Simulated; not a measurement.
**Question.** Each is relaxed and computed with PBEsol (plane waves, PAW). Which is the only metal?
(A) NaCl, CsCl type
(B) ScSi, CsCl type
(C) SiO2, P4_2/nmc (Si on 2a, O on 4d)
(D) SiGe, R-3m (Si on 6c, Ge on 6c)

**Answer.** B, ScSi, CsCl type. ScSi: metal; SiGe: gap 0.33 eV (indirect); NaCl: gap 4.00 eV (indirect); SiO2: gap 5.04 eV (indirect). Constructed cells (a structure type filled with these elements, in neither database checked): ScSi, CsCl type; SiO2, P4_2/nmc (Si on 2a, O on 4d). Typed or built starts, not in the databases checked: SiGe, R-3m (Si on 6c, Ge on 6c). Not the usual ambient phase: NaCl, CsCl type; SiO2, P4_2/nmc (Si on 2a, O on 4d). Unstable at this level: ScSi, CsCl type; NaCl, CsCl type. All cells were relaxed under the symmetry of their starts (and spin orders); stability against distortions was not tested throughout. Rows with no word on spin ran without spin polarisation. Spin–orbit coupling is left out wherever it is not named.

Potentials: the earlier of the program's two PAW sets. The files were generated under PBE; for other functionals the program regenerates the frozen cores, and for LDA and PBEsol the local potential too.
